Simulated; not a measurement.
CaF2 (fluorite, Fm-3m) at seven volumes, plane-wave PAW PBE, scaled uniformly. One row is withheld.

```tsv
V (Å³/atom)	P (GPa)	gap on the k-mesh (eV)
12.694	9.01	7.73
13.112	5.50	7.53
13.531	2.52	7.34
13.949	0.00	7.16
14.368	-2.15	6.99
14.786	?	?
15.205	-5.51	6.67
```

Q: Fit the shown pressures and predict the withheld one.

A: P = (3/2)B₀(x^(7/2) − x^(5/2))[1 + (3/4)(B′ − 4)(x − 1)] with x = (V₀/V)^(2/3). Least squares on the six rows gives V₀ = 13.949 Å³/atom, B₀ = 77.4 GPa, B′ = 4.46. At V = 14.786, x = 0.9619 and P = -3.96 GPa. The run itself gave -3.97 GPa.

Q: Do the same for the gap.

A: A parabola in y = ln(V/V₀) gives E_g = 7.16 + (-5.9)y + (2)y² eV; at y = 0.0583 that is 6.82 eV. The run gave 6.82 eV.

The PBE relaxation kept the symmetry of its start.

Potentials: the earlier of the program's two PAW sets.
